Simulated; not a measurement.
Computed properties of AlSiCN

AlSiCN:
```
AlSiCN
1.0
    3.12580     0.00000     0.00000
   -1.56290     2.70702     0.00000
    0.00000     0.00000     9.97259
Al N Si C
2 2 2 2
Direct
  0.33333   0.66667   0.99583
  0.66667   0.33333   0.23557
  0.33333   0.66667   0.19749
  0.66667   0.33333   0.44034
  0.33333   0.66667   0.50388
  0.66667   0.33333   0.75763
  0.33333   0.66667   0.68499
  0.66667   0.33333   0.93693
```

Space group P3m1 (No. 156); conventional cell a = b = 3.126 Å, c = 9.973 Å, α = β = 90.00°, γ = 120.00°.

Method: the unnamed program at the PBEsol level (PAW). Structure relaxed to zero pressure with the same functional. Other levels are named where they apply.

**Cell and energy**

```yaml
volume_per_atom: 10.55 Å³
density: 3.19 g/cm³
Formation energy from the elements (no fitted shifts): -0.55 eV/atom
```

**Electronic structure**

```yaml
electronic_character: metallic (no gap)
Density of states at the Fermi level: 0.15 states/eV per atom (mean over ±0.08 eV)
```

**Mechanics**

```yaml
Bulk modulus (Birch–Murnaghan fit): 182 GPa
Pressure derivative B′: 2.6
```

**Phonons**

```yaml
highest_zone_centre_frequency: 939 cm^-1
zone_centre_stability: no imaginary mode at Γ
```

The start of the workflow was typed in or built on a structure type; the Crystallography Open Database copy checked does not list it. Whether it is the stable phase at ambient conditions was not checked. Symmetry was held in the PBEsol relaxation. As this level gives no gap, phonon frequencies hold no LO–TO term and depend on the k-mesh and smearing (Fermi–Dirac, 0.1 eV here). The references are the lowest solids computed at this level, not always the standard phases (solids in place of the gases).

Potentials: the earlier of the program's two PAW sets. The files were generated under PBE; for other functionals the program regenerates the frozen cores, and for LDA and PBEsol the local potential too.
